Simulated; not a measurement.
InSbO₄:
```xyz
6
Lattice="-2.9350 2.9350 3.9020 2.9350 -2.9350 3.9020 2.9350 2.9350 -3.9020" Properties=species:S:1:pos:R:3 pbc="T T T"
In     2.9350     0.0000     1.9510
Sb     0.0000     0.0000     0.0000
O      1.3467     0.8416     0.9906
O      0.8416     4.5233    -0.9906
O      1.5883     2.0933     4.8926
O      2.0933    -1.5883     2.9114
```

Relaxed with r²SCAN.

### Question
Map the electron localisation function on the plane through (0.250, 0.750, 0.500) spanned by u = [1, -1, 0] and v = [1, 1, -1] in lattice vectors, from r²SCAN (plane waves, PAW).

### Answer
x is the fraction of u, y of v (the angle between them is 90°; rows are the nearest grid lines); atoms in the plane: In at (0.00, 0.00), Sb at (0.25, 0.50), O at (0.44, 0.42).
```
y \ x   0.000  0.100  0.175  0.275  0.375  0.450  0.550  0.625  0.725  0.825  0.900   1.00
------  -----  -----  -----  -----  -----  -----  -----  -----  -----  -----  -----  -----
1.00    0.002  0.194  0.264  0.454  0.042  0.001  0.001  0.042  0.454  0.265  0.194  0.002
0.925   0.226  0.137  0.692  0.714  0.125  0.002  0.006  0.276  0.865  0.675  0.468  0.226
0.850   0.028  0.064  0.327  0.257  0.004  0.019  0.089  0.039  0.543  0.742  0.431  0.028
0.775   0.068  0.003  0.002  0.003  0.026  0.266  0.749  0.592  0.177  0.111  0.047  0.068
0.700   0.361  0.004  0.023  0.195  0.038  0.140  0.746  0.702  0.134  0.073  0.357  0.361
0.625   0.015  0.014  0.127  0.456  0.283  0.042  0.107  0.118  0.010  0.011  0.075  0.015
0.550   0.057  0.156  0.276  0.158  0.203  0.050  0.008  0.002  0.001  0.001  0.003  0.057
0.450   0.805  0.721  0.262  0.158  0.735  0.792  0.700  0.117  0.001  0.003  0.237  0.805
0.375   0.644  0.665  0.226  0.192  0.804  0.804  0.403  0.018  0.047  0.005  0.022  0.644
0.300   0.010  0.024  0.004  0.009  0.084  0.101  0.082  0.440  0.704  0.287  0.015  0.010
0.225   0.022  0.002  0.033  0.197  0.047  0.045  0.198  0.700  0.734  0.372  0.036  0.022
0.150   0.200  0.012  0.006  0.125  0.037  0.005  0.029  0.224  0.368  0.068  0.187  0.200
0.0750  0.197  0.140  0.033  0.006  0.002  0.001  0.004  0.006  0.011  0.064  0.123  0.197
0.000   0.002  0.194  0.264  0.454  0.042  0.001  0.001  0.042  0.454  0.265  0.194  0.002
```

The density is the valence pseudo-density with augmentation charge, so density and ELF within about 1 Å of a nucleus are not all-electron values.

Space group I-4. The start of the workflow was typed in or built on a structure type; neither database checked (COD, Materials Project) lists it. Whether it is the stable phase at ambient conditions was not checked. The cell was relaxed with r²SCAN under the symmetry of its start; its stability against distortions is not shown here. The volume moved by 22 % from the start of the relaxation. Spin–orbit coupling is left out wherever it is not named.

Potentials: the earlier of the program's two PAW sets. The files were generated under PBE; for other functionals the program regenerates the frozen cores, and for LDA and PBEsol the local potential too.
